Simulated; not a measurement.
BaCaS2, ordered on the rocksalt lattice (R-3m) with 4 atoms a cell, relaxed with r2SCAN, was run under altered settings. All numbers are computed, without spin polarisation but where a row says otherwise.

```
CELL_PARAMETERS angstrom
2.13736 1.23401 7.04183
-2.13736 1.23401 7.04183
0.00000 -2.46801 7.04183
ATOMIC_POSITIONS crystal
Ca 0.00000 0.00000 0.00000
Ba 0.50000 0.50000 0.50000
S 0.25909 0.25909 0.25909
S 0.74091 0.74091 0.74091
```

The base run's other keys:
```yaml
kpoints:
  mp_grid: { grid: [6, 6, 6] }
hamiltonian:
  xc: pbesol
scf:
  occupations: { method: fixed }
  n_extra_bands: 5
```

It takes 6 iterations with 2147 plane waves at 420 eV and 32 k points, and leaves a mean stress of -1.91 GPa. The gap over this mesh is 1.996 eV. It ran on 4 threads of Arm Neoverse N1, on a shared host.

Outcomes, with energy and stress as changes against the base:

| setting | outcome | ΔF (meV/atom) | Δ mean stress (GPa) | gap on the mesh (eV) | iterations | wall time |
| --- | --- | --- | --- | --- | --- | --- |
| scf.mixing.preconditioner: none | converged | 0.0 | 0.00 | 1.995 | 7 | 2.8 s |
| accuracy: low | converged | 0.0 | 0.00 | 1.996 | 6 | 2.7 s |
| scf.mixing.ndim: 30 | converged | 0.0 | 0.00 | 1.995 | 7 | 2.8 s |
| scf.occupations: methfessel_paxton 0.2 | converged | 0.0 | 0.00 | 1.995 | 7 | 2.8 s |
| scf.occupations: fermi_dirac 0.001 | converged | 0.0 | 0.00 | 1.995 | 7 | 2.9 s |
| basis.ecutwfc: 350 | converged, warned | +1.1 | 0.00 | 1.996 | 7 | 2.3 s |
| scf.occupations: cold 0.001 | converged | 0.0 | 0.00 | 1.995 | 7 | 2.9 s |
| kpoints.mp_grid.shift: [0.5, 0.5, 0.5] | converged | 0.0 | 0.00 | 2.113 | 7 | 2.6 s |
| scf.convergence.dr2_threshold: 0.0001 | converged, warned | 0.0 | 0.0 | 1.996 | 6 | 2.9 s |
| basis.ecutwfc: 200 | converged, warned | +611 | +0.45 | 2.055 | 6 | 1.2 s |
| scf.mixing.beta: 1.0 | converged | 0.0 | 0.00 | 1.995 | 6 | 2.8 s |
| scf.occupations: cold 0.05 | converged | 0.0 | 0.00 | 1.995 | 7 | 2.9 s |
| hamiltonian.xc: scan | refused | – | – | – | – | 0.03 s |

A dash marks a value that wasn't obtained or can't be compared. Stress is positive in compression. The base took 2.8 s.

- basis.ecutwfc: 350. 1701 plane waves in place of 2147. The free energy moves by +1.1 meV an atom, the mean stress by 0.00 GPa and the gap on the mesh by 0.000 eV (to 1.996). The basis is too small: these are errors of the cutoff. Warned: cutoff below recommended.
- kpoints.mp_grid.shift: [0.5, 0.5, 0.5]. The free energy moves by 0.0 meV an atom, the mean stress by 0.00 GPa and the gap on the mesh by +0.118 eV (to 2.113). The gap changes mostly because other points are sampled; a mesh that misses a band edge overestimates it.
- scf.convergence.dr2_threshold: 0.0001. It converges in 6 iterations, as the base does. Even so loose a threshold leaves the results unchanged here, which can't be counted on. Warned: force scf threshold loose, stress scf threshold loose.
- basis.ecutwfc: 200. 707 plane waves in place of 2147. The free energy moves by +611 meV an atom, the mean stress by +0.45 GPa and the gap on the mesh by +0.059 eV (to 2.055). The basis is too small: these are errors of the cutoff. Warned: cutoff below recommended.
- hamiltonian.xc: scan. It is rejected at once. Error: YAML parse error: line 14 column 7: hamiltonian.xc: unknown variant `scan`, expected one of […]

Within 1 meV an atom, 0.1 GPa and 0.005 eV of the base stay: scf.mixing.preconditioner: none; accuracy: low; scf.mixing.ndim: 30; scf.occupations: methfessel_paxton 0.2; scf.occupations: fermi_dirac 0.001; scf.occupations: cold 0.001; scf.convergence.dr2_threshold: 0.0001; scf.mixing.beta: 1.0; scf.occupations: cold 0.05.

The runs are scalar-relativistic, without spin-orbit coupling.
